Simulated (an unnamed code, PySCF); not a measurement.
A molecule has these computed properties:

highest occupied level (PBE/def2-TZVPD, PySCF; gas phase, geometry B3LYP-D3(BJ)/def2-TZVPD): -15.40 eV
mean static polarisability (B3LYP/def2-TZVPD, PySCF; gas phase, geometry B3LYP-D3(BJ)/def2-TZVPD): 19.9 bohr³
mean static polarisability (PBE/def2-TZVPD, PySCF; gas phase, geometry B3LYP-D3(BJ)/def2-TZVPD): 20.2 bohr³
orbital gap (PBE/def2-TZVPD, PySCF; gas phase, geometry B3LYP-D3(BJ)/def2-TZVPD): 6.16 eV
highest occupied level (B3LYP/def2-TZVPD, PySCF; gas phase, geometry B3LYP-D3(BJ)/def2-TZVPD): -16.45 eV
vertical electron affinity (to the doublet; negative means unbound) (CCSD(T)/CBS(aug-cc-pVTZ,aug-cc-pVQZ), the unnamed code; geometry B3LYP-D3(BJ)/def2-TZVP (unnamed code). Frozen core, no spin-orbit coupling): 6.07 eV
orbital gap (B3LYP/def2-TZVPD, PySCF; gas phase, geometry B3LYP-D3(BJ)/def2-TZVPD): 7.77 eV

Which substance is it?
(A) H2Ga+ (SMILES [GaH2+])
(B) BrClFGa (SMILES [F][Ga]([Cl])[Br])
(C) H3Ga (SMILES [GaH3])
(D) HF2GaSe (SMILES [F][Ga]([F])[SeH])

A, H2Ga+ (SMILES [GaH2+]). The others differ: BrClFGa (SMILES [F][Ga]([Cl])[Br]) has mean static polarisability 65.5 bohr³ (PBE/def2-TZVPD, PySCF; gas phase, geometry B3LYP-D3(BJ)/def2-SVP) and highest occupied level -7.90 eV (PBE/def2-TZVPD, PySCF; gas phase, geometry B3LYP-D3(BJ)/def2-SVP); HF2GaSe (SMILES [F][Ga]([F])[SeH]) has highest occupied level -7.01 eV (PBE/def2-TZVPD, PySCF; gas phase, geometry B3LYP-D3(BJ)/def2-SVP) and highest occupied level -7.95 eV (B3LYP/def2-TZVPD, PySCF; gas phase, geometry B3LYP-D3(BJ)/def2-SVP); H3Ga (SMILES [GaH3]) has highest occupied level -7.34 eV (PBE/def2-TZVPD, PySCF; gas phase, geometry PBE0-D3(BJ)/def2-TZVPD) and highest occupied level -8.41 eV (B3LYP/def2-TZVPD, PySCF; gas phase, geometry PBE0-D3(BJ)/def2-TZVPD).
